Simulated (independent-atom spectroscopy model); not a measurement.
Model calculation of the refractive index n = 1 − δ + i β from Henke atomic scattering factors, independent atoms; the tables cover 30 eV to 30 keV.

The intended calculation: Ba₃BiIr₂O₉, density 8.158 g/cm³, photon energy 9251.7 eV.

Question: This was typed. What does the program do?

```yaml
formula: Ba3BiIr2O9
density: 8.158   # g/cm3
photon_energy: 60000   # eV
```

Answer: It refuses the input: photon energy outside the tables. The typed 60000 eV is above 30 keV. The sound input gives δ = 1.590e-05 and β = 1.385e-06.
